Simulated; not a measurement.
AlZnInO4:
```
CELL_PARAMETERS angstrom
      1.62824     0.94006     8.53835
     -1.62824     0.94006     8.53835
      0.00000    -1.88013     8.53835
ATOMIC_POSITIONS crystal
  In 0.99570 0.99570 0.99570
  Al 0.21280 0.21280 0.21280
  Zn 0.78163 0.78163 0.78163
  O  0.13917 0.13917 0.13917
  O  0.87950 0.87950 0.87950
  O  0.28616 0.28616 0.28616
  O  0.70503 0.70503 0.70503
```

Relaxed with PBEsol.

**Question.** Give the optical modes at the zone centre with their infrared activity from DFPT, the unnamed program at the PBEsol level (PAW).

**Answer.** Transverse frequencies, without the LO–TO term; a row sums one degenerate level.

| ω (cm⁻¹) | degeneracy | IR ((D/Å)²/amu) | activity | symmetry |
|---|---|---|---|---|
| 93 | 2 | 0.02 | IR | E |
| 186 | 2 | 0.42 | IR | E |
| 221 | 1 | 1.09 | IR | A1 |
| 236 | 1 | 6.06 | IR | A1 |
| 348 | 2 | 13.32 | IR | E |
| 388 | 2 | 17.56 | IR | E |
| 437 | 2 | 18.27 | IR | E |
| 470 | 1 | 26.08 | IR | A1 |
| 540 | 1 | 2.27 | IR | A1 |
| 562 | 2 | 17.67 | IR | E |
| 618 | 1 | 0.00 | IR-inactive | A1 |
| 674 | 1 | 4.37 | IR | A1 |

**Question.** How high does the top mode go among those that the LO–TO term moves?

**Answer.** 669 cm⁻¹ for q along x, 669 cm⁻¹ for q along y, 742 cm⁻¹ for q along z.

Space group R3m. The cell is a constructed one: a structure type filled with these elements; neither database checked (COD, Materials Project) lists it. Its standing as an ambient phase is unchecked. The cell was relaxed with PBEsol under the symmetry of its start; of distortions, only those at the zone centre were tested.

Potentials: the earlier of the program's two PAW sets. The files were generated under PBE; for other functionals the program regenerates the frozen cores, and for LDA and PBEsol the local potential too.
